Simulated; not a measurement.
A run. Input:

Input:
```yaml
crystal:
  lattice:
    - [3.5012755552, 0.0, 0.0]
    - [-1.7506377776, 3.0321935765, 0.0]
    - [0.0, 0.0, 5.4565313675]
  atoms:
    - { symbol: Lu, position: [0.3333333333, 0.6666666667, 0.75] }
    - { symbol: Lu, position: [0.6666666667, 0.3333333333, 0.25] }
kpoints:
  mp_grid: { grid: [13, 13, 8] }
hamiltonian:
  xc: r2scan
  pseudopotentials: { paw: { folder: ./paw }, kind: paw }
scf:
  occupations: { method: gaussian, width: 0.1 }
relax:
  f_tol: 0.01
  max_steps: 60
  cell: { stress_tol: 0.008 }
output: { eigenvalues: true }
```

Output (shortened):

```
Pseudopotential: Lu, paw, valence charge 25
Functional definition: r2SCAN
Crystal: 2 atoms, lattice volume = 57.930 Å³
Basis set: ecut = 500 eV, 1459 PW (Γ), exchange–correlation on 108×108×160 points (64 copies of the dense FFT grid, shifted against one another)
Bands: 30, of which v1, the nominal top of the filled ones, is band 25 counted from 1 (24 counted from 0)
Symmetry: 24 space group operations
Space group: P63/mmc (ITA 194), of the structure as read, at distance tolerance 3.9e-5 Å
k-points: 105 of 1352
iter 1 solved again at ethr=3.55e-4 eV; its pass at ethr=3.10e-3 eV (dr2=1.77e-1 eV) is discarded
SCF iter   1: F=—  HF=-29488.429621 eV  |F-HF|=—  |Δ(HF+E_count)|=         —  Δρ=1.80e-2  dr2=1.77e-1  dr2_τ=1.17e-2  ethr=3.55e-4  ⟨swp⟩=1.4  Hψ=17224  notcnv=0
preconditioner: auto → Kerker (q_TF=auto, 2.662 Å⁻¹)
SCF iter   2: F=—  HF=-29488.540950 eV  |F-HF|=—  |Δ(HF+E_count)|=   1.11e-1  Δρ=1.45e-2  dr2=1.42e-1  dr2_τ=5.74e-3  ethr=3.54e-4  ⟨swp⟩=3.2  Hψ=6928  notcnv=0
SCF iter   3: F=—  HF=-29488.534733 eV  |F-HF|=—  |Δ(HF+E_count)|=   6.22e-3  Δρ=1.04e-2  dr2=7.14e-2  dr2_τ=1.70e-3  ethr=2.83e-4  ⟨swp⟩=2.5  Hψ=6305  notcnv=0  defer=49
SCF iter   4: F=—  HF=-29488.544220 eV  |F-HF|=—  |Δ(HF+E_count)|=   9.49e-3  Δρ=4.08e-3  dr2=8.11e-3  dr2_τ=9.46e-4  ethr=1.43e-4  ⟨swp⟩=2.0  Hψ=5993  notcnv=0  defer=49
SCF iter   5: F=—  HF=-29488.545773 eV  |F-HF|=—  |Δ(HF+E_count)|=   1.55e-3  Δρ=8.83e-4  dr2=4.81e-4  dr2_τ=6.67e-5  ethr=1.62e-5  ⟨swp⟩=2.0  Hψ=6337  notcnv=0  defer=47
SCF iter   6: F=—  HF=-29488.545807 eV  |F-HF|=—  |Δ(HF+E_count)|=   3.42e-5  Δρ=2.06e-4  dr2=1.84e-5  dr2_τ=1.34e-6  ethr=9.62e-7  ⟨swp⟩=2.0  Hψ=5499  notcnv=0  defer=47
SCF iter   7: F=—  HF=-29488.545823 eV  |F-HF|=—  |Δ(HF+E_count)|=   1.59e-5  Δρ=4.78e-5  dr2=1.47e-6  dr2_τ=6.74e-8  ethr=3.68e-8  ⟨swp⟩=2.0  Hψ=5759  notcnv=0  defer=47
SCF iter   8: F=—  HF=-29488.545823 eV  |F-HF|=—  |Δ(HF+E_count)|=   5.58e-7  Δρ=1.44e-5  dr2=1.63e-7  dr2_τ=6.26e-9  ethr=2.94e-9  ⟨swp⟩=3.7  Hψ=8045  notcnv=0  defer=47
SCF iter   9: F=-29488.545823 eV  HF=-29488.545823 eV  |F-HF|=3.09e-9  |Δ(HF+E_count)|=   4.08e-8  Δρ=3.32e-6  dr2=6.91e-9  dr2_τ=3.53e-10  ethr=2.00e-10  ⟨swp⟩=8.5  Hψ=17004  notcnv=0
SCF 1, on 30 bands, converged in 9 iterations: F = -29488.545823 eV; the run's SCF on all bands comes behind
Crystal: 2 atoms, lattice volume = 57.930 Å³
Bands: 31, of which v1, the nominal top of the filled ones, is band 25 counted from 1 (24 counted from 0)
iter 1 solved again at ethr=9.23e-9 eV; its pass at ethr=3.10e-3 eV (dr2=4.62e-6 eV) is discarded
SCF iter   1: F=—  HF=-29488.545822 eV  |F-HF|=—  |Δ(HF+E_count)|=         —  Δρ=3.31e-6  dr2=6.83e-9  dr2_τ=2.68e-10  ethr=9.23e-9  ⟨swp⟩=4.9  Hψ=27007  notcnv=0
preconditioner: auto → Kerker (q_TF=auto, 2.662 Å⁻¹)
SCF iter   2: F=-29488.545823 eV  HF=-29488.545823 eV  |F-HF|=1.38e-10  |Δ(HF+E_count)|=   8.20e-7  Δρ=2.44e-6  dr2=4.44e-9  dr2_τ=8.22e-11  ethr=1.37e-11  ⟨swp⟩=8.4  Hψ=18401  notcnv=0
SCF 2 converged in 2 iterations: F = -29488.545823 eV  dr2 = 4.44e-9
relax step   1: F+E_penalty+E_count = -29488.54582264 eV  Δ(F+E_penalty+E_count) = +0.000e0 eV  max|allowed force component| = 8.558e-17 eV/Å  Δτ_max = 0.0000 Å  P = +0.061 GPa  Ω = 57.930 Å³  (11 SCF iters, dr2 threshold 1.00e-7 eV, accepted)
Crystal: 2 atoms, lattice volume = 58.015 Å³
iter 1 solved again at ethr=5.73e-9 eV; its pass at ethr=3.10e-3 eV (dr2=2.86e-6 eV) is discarded
SCF iter   1: F=—  HF=-29488.545701 eV  |F-HF|=—  |Δ(HF+E_count)|=         —  Δρ=8.08e-5  dr2=1.91e-6  dr2_τ=8.18e-5  ethr=5.73e-9  ⟨swp⟩=3.0  Hψ=20272  notcnv=0
preconditioner: auto → Kerker (q_TF=auto, 2.662 Å⁻¹)
SCF iter   2: F=—  HF=-29488.545828 eV  |F-HF|=—  |Δ(HF+E_count)|=   1.27e-4  Δρ=3.06e-5  dr2=4.14e-7  dr2_τ=1.71e-7  ethr=3.82e-9  ⟨swp⟩=3.5  Hψ=8193  notcnv=0
SCF iter   3: F=—  HF=-29488.545828 eV  |F-HF|=—  |Δ(HF+E_count)|=   3.17e-8  Δρ=2.29e-5  dr2=2.40e-7  dr2_τ=1.03e-8  ethr=8.29e-10  ⟨swp⟩=2.0  Hψ=4736  notcnv=0
SCF iter   4: F=—  HF=-29488.545829 eV  |F-HF|=—  |Δ(HF+E_count)|=   5.87e-8  Δρ=1.23e-5  dr2=1.09e-7  dr2_τ=2.99e-9  ethr=4.79e-10  ⟨swp⟩=2.0  Hψ=5848  notcnv=0
SCF iter   5: F=-29488.545829 eV  HF=-29488.545829 eV  |F-HF|=5.09e-10  |Δ(HF+E_count)|=   1.17e-8  Δρ=4.09e-6  dr2=1.47e-8  dr2_τ=4.22e-10  ethr=4.14e-11  ⟨swp⟩=5.0  Hψ=17228  notcnv=0
SCF 3 converged in 5 iterations: F = -29488.545829 eV  dr2 = 1.47e-8
relax step   2: F+E_penalty+E_count = -29488.54582855 eV  Δ(F+E_penalty+E_count) = -5.912e-6 eV  max|allowed force component| = 3.007e-17 eV/Å  Δτ_max = 0.0000 Å  P = -0.014 GPa  Ω = 58.015 Å³  energy of the carried Pulay correction = -1.956e-5 eV  (5 SCF …
Crystal: 2 atoms, lattice volume = 58.000 Å³
iter 1 solved again at ethr=1.83e-10 eV; its pass at ethr=3.10e-3 eV (dr2=9.13e-8 eV) is discarded
SCF iter   1: F=—  HF=-29488.545830 eV  |F-HF|=—  |Δ(HF+E_count)|=         —  Δρ=1.41e-5  dr2=6.18e-8  dr2_τ=1.92e-6  ethr=1.83e-10  ⟨swp⟩=3.0  Hψ=20132  notcnv=0
preconditioner: auto → Kerker (q_TF=auto, 2.662 Å⁻¹)
SCF iter   2: F=—  HF=-29488.545833 eV  |F-HF|=—  |Δ(HF+E_count)|=   3.08e-6  Δρ=5.91e-6  dr2=2.07e-8  dr2_τ=4.43e-9  ethr=1.24e-10  ⟨swp⟩=2.6  Hψ=6410  notcnv=0
SCF iter   3: F=—  HF=-29488.545833 eV  |F-HF|=—  |Δ(HF+E_count)|=  1.60e-10  Δρ=4.00e-6  dr2=1.08e-8  dr2_τ=1.53e-10  ethr=4.15e-11  ⟨swp⟩=2.0  Hψ=4716  notcnv=0
SCF iter   4: F=—  HF=-29488.545833 eV  |F-HF|=—  |Δ(HF+E_count)|=   3.20e-9  Δρ=2.57e-6  dr2=3.63e-9  dr2_τ=1.09e-10  ethr=2.15e-11  ⟨swp⟩=2.0  Hψ=5875  notcnv=0
SCF iter   5: F=-29488.545833 eV  HF=-29488.545833 eV  |F-HF|=1.09e-10  |Δ(HF+E_count)|=   1.64e-9  Δρ=8.28e-7  dr2=4.61e-10  dr2_τ=1.84e-11  ethr=1.66e-12  ⟨swp⟩=4.8  Hψ=17820  notcnv=0
SCF 4 converged in 5 iterations: F = -29488.545833 eV  dr2 = 4.61e-10
relax step   3: F+E_penalty+E_count = -29488.54583277 eV  Δ(F+E_penalty+E_count) = -4.222e-6 eV  max|allowed force component| = 9.252e-18 eV/Å  Δτ_max = 0.0000 Å  P = -0.001 GPa  Ω = 58.000 Å³  energy of the carried Pulay correction = -1.615e-5 eV  (5 SCF …
Crystal: 2 atoms, lattice volume = 58.000 Å³
iter 1 solved again at ethr=9.41e-9 eV; its pass at ethr=3.10e-3 eV (dr2=4.70e-6 eV) is discarded
SCF iter   1: F=—  HF=-29488.545847 eV  |F-HF|=—  |Δ(HF+E_count)|=         —  Δρ=2.18e-6  dr2=1.09e-9  dr2_τ=2.69e-9  ethr=9.41e-9  ⟨swp⟩=4.9  Hψ=26909  notcnv=0
preconditioner: auto → Kerker (q_TF=auto, 2.662 Å⁻¹)
SCF iter   2: F=—  HF=-29488.545847 eV  |F-HF|=—  |Δ(HF+E_count)|=   5.20e-7  Δρ=1.68e-6  dr2=5.15e-10  dr2_τ=1.91e-10  ethr=2.18e-12  ⟨swp⟩=3.9  Hψ=9199  notcnv=0
SCF iter   3: F=—  HF=-29488.545847 eV  |F-HF|=—  |Δ(HF+E_count)|=  1.06e-10  Δρ=1.03e-6  dr2=2.76e-10  dr2_τ=5.67e-11  ethr=1.03e-12  ⟨swp⟩=3.0  Hψ=7397  notcnv=0
SCF iter   4: F=—  HF=-29488.545847 eV  |F-HF|=—  |Δ(HF+E_count)|=  9.46e-11  Δρ=4.61e-7  dr2=1.15e-10  dr2_τ=7.00e-12  ethr=5.52e-13 (applied; sched 1.00e-12)  ⟨swp⟩=2.5  Hψ=5660  notcnv=0
SCF iter   5: F=—  HF=-29488.545847 eV  |F-HF|=—  |Δ(HF+E_count)|=  3.27e-11  Δρ=1.37e-7  dr2=1.74e-11  dr2_τ=4.00e-13  ethr=2.30e-13 (applied; sched 1.00e-12)  ⟨swp⟩=2.0  Hψ=5855  notcnv=0
SCF iter   6: F=—  HF=-29488.545847 eV  |F-HF|=—  |Δ(HF+E_count)|=    0.00e0  Δρ=8.46e-8  dr2=2.41e-12  dr2_τ=1.88e-13  ethr=3.49e-14 (applied; sched 1.00e-12)  ⟨swp⟩=2.9  Hψ=5959  notcnv=0
SCF iter   7: F=—  HF=-29488.545847 eV  |F-HF|=—  |Δ(HF+E_count)|=  7.28e-12  Δρ=7.07e-8  dr2=1.12e-12  dr2_τ=1.72e-13  ethr=4.82e-15 (applied; sched 1.00e-12)  ⟨swp⟩=2.2  Hψ=5549  notcnv=0
SCF iter   8: F=-29488.545847 eV  HF=-29488.545847 eV  |F-HF|=0.00e0  |Δ(HF+E_count)|=  1.09e-11  Δρ=2.13e-8  dr2=1.08e-13  dr2_τ=1.72e-14  ethr=1.00e-12  ⟨swp⟩=4.6  Hψ=17293  notcnv=0
SCF 5 converged in 8 iterations: F = -29488.545847 eV  dr2 = 1.08e-13
relax step   4: F+E_penalty+E_count = -29488.54584713 eV  Δ(F+E_penalty+E_count) = -1.436e-5 eV  max|allowed force component| = 1.388e-17 eV/Å  Δτ_max = 0.0000 Å  P = -0.001 GPa  Ω = 58.000 Å³  stress off target by 4.10e-3 GPa  SCF on the basis re-selected at …
basis re-selected at this cell: Δ(F+E_penalty+E_count) = -1.436e-5 eV, ΔP = +0.000 GPa vs the last step
the relaxation is at rest under the 24 symmetry operations that the run kept from its start: a minimum is not shown …
SCF converged after 8 iterations
Free energy (F): -29488.545847 eV
Harris-Foulkes:  -29488.545847 eV  (|F-HF|=0.00e0)
Internal energy: -29488.528844 eV  (E = F + TS)
E sigma→0 (E₀):  -29488.537345 eV
Entropy (-TS):   -0.017004 eV (-8.502 meV/atom)
Fermi energy:    13.674018 eV
--- Per-component energies (eV) ---
  E_band       = -29.475836
  E_kinetic    = 835.942059
  E_local      = -13650.926854  (includes V_loc(G=0)·N_el)
  E_nonlocal   = 1346.680621
  E_hartree    = 5699.713070
  E_xc         = -409.912505
  E_vxc        = -570.491753  (∫ρ·V_xc dr)
  E_paw        = -14853.777184  (= ΣΔE_a)
  E_vpaw       = 577.481850  (= ΣTr[D̂ρ^β])
  E_aug_tail   = -0.000020  (compensation charges beyond the density's cutoff)
  E_vtau       = 32.412165  (kinetic-family band-sum trace: ∫τ·v_τ [+ j·A + Jᵃ·Aᵃ] dr)
  E_ewald      = -8457.594241
  E_core_change = 1.346210  (= ΣΔE_core)
  E_smearing   = -0.017004  (= −TS)
  E_closure    =  0.000000  (closes the sum)
  Σ components = -29488.545847   (vs F -29488.545847, Δ=0.00e0)
  [band-id]    e_kinetic+e_local+e_nonlocal+2·e_hartree+e_vxc+e_vpaw+e_augmentation_tail+e_vtau = -29.475792   (vs E_band -29.475836, Δ=4.42e-5)
--- Forces (eV/Å), atoms counted from 1 ---
  atom   1  Lu     0.00000000     0.00000000     0.00000000
  atom   2  Lu     0.00000000     0.00000000     0.00000000
  max |Σ_I F_I| component: 8.33e-17 eV/Å
--- Stress (GPa, compression-positive) ---
        0.000135       0.000000       0.000000
        0.000000       0.000135       0.000000
        0.000000       0.000000      -0.004096
  P = ⅓ Tr σ = -0.0013 GPa (-0.013 kbar)
--- Band table (eV; the first three rows and the last of 105) ---
  k-point 0: bands = ["-44.1400", "-44.1004", "-14.4563", "-14.0019", "-14.0019", "-13.9143", "-13.9143", "-13.8852", "7.3769", "8.6859", "8.6968", "8.7054", "8.7292", "8.7292", "8.7356", "8.7356", "8.7479", "8.7479", "8.7548", "8.7803", "8.7803", "8.8009", …
  k-point 1: bands = ["-44.1385", "-44.1019", "-14.4357", "-13.9986", "-13.9986", "-13.9176", "-13.9176", "-13.9082", "7.4992", "8.6819", "8.7025", "8.7034", "8.7202", "8.7202", "8.7416", "8.7416", "8.7473", "8.7473", "8.7541", "8.7847", "8.7847", "8.8011", …
  k-point 2: bands = ["-44.1342", "-44.1062", "-14.3767", "-13.9892", "-13.9892", "-13.9731", "-13.9272", "-13.9272", "7.8562", "8.6782", "8.6952", "8.7127", "8.7127", "8.7146", "8.7299", "8.7299", "8.7514", "8.7627", "8.7627", "8.7907", "8.7907", "8.8016", …
  k-point 104: bands = ["-44.1010", "-44.1010", "-14.3375", "-14.3375", "-14.1831", "-14.1831", "-13.9790", "-13.9790", "8.7226", "8.7226", "8.7275", "8.7275", "8.7313", "8.7313", "8.7394", "8.7394", "8.7506", "8.7506", "8.7564", "8.7564", "8.7810", "8.7810", …
--- Relaxed structure (3 steps of the walk, 3 accepted, 1 SCFs on fresh bases) ---
  F+E_penalty+E_count = -29488.54584713 eV   max|allowed force component| = 1.388e-17 eV/Å   (the final SCF, on the basis selected at the relaxed cell)
  cell:  # Å, volume = 58.0000 Å³
    - [3.504054480584856, 0.0, 0.0]
    - [-1.752027240292428, 3.0346001964311715, 0.0]
    - [0.0, 0.0, 5.454509765402773]
  atoms:
    - { symbol: Lu, position: [0.3333333333333333, 0.6666666666666666, 0.7500000000000003] }
    - { symbol: Lu, position: [0.6666666666666666, 0.3333333333333333, 0.25000000000000006] }
```

Cost: roughly 70 core-seconds on shared cores.

Space group P6_3/mmc (hcp (Mg type)). The cell was relaxed with r²SCAN under the symmetry of its start. Spin–orbit coupling is left out wherever it is not named.

Potentials: the earlier of the program's two PAW sets. The files were generated under PBE; for other functionals the program regenerates the frozen cores, and for LDA and PBEsol the local potential too.

The program is a plane-wave DFT code.
